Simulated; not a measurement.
Input and command of a plane-wave DFT calculation:

```yaml
crystal:
  lattice:
    - [4.0621934467, 0.0, 0.0]
    - [0.0, 4.0621934467, 0.0]
    - [0.0, 0.0, 4.0621934467]
  atoms:
    - { symbol: Nb, position: [0.5, 0.5, 0.5] }
    - { symbol: B, position: [0.0, 0.0, 0.0] }
    - { symbol: Ag, position: [0.5, 0.0, 0.0] }
    - { symbol: Ag, position: [0.0, 0.5, 0.0] }
    - { symbol: Ag, position: [0.0, 0.0, 0.5] }
basis:
  ecutwfc: 420
kpoints:
  mp_grid: { grid: [4, 4, 4] }
hamiltonian:
  xc: pbe
scf:
  occupations: { method: gaussian, width: 0.1 }
output:
  forces: true
  stress: true
  eigenvalues: true
```

```bash
dft run input.yaml --threads 1 --pin off --max-ram 2560MiB --backend cpu --events-out ev --progress --plain --runs-dir out
```

Processor: Intel(R) Xeon(R) Processor @ 2.70GHz, 1 thread, on a host shared with other jobs.

Task: Estimate time, memory and problem size.

Result: About 2.6 s on 1 thread of Intel(R) Xeon(R) Processor @ 2.70GHz, with other jobs on the host, peak memory 0.35 GiB. It solves 44 bands at 10 k points (the mesh reduced by the symmetry that the task leaves, which can be less than the crystal's) with about 1357 plane waves, in 6 SCF iterations.
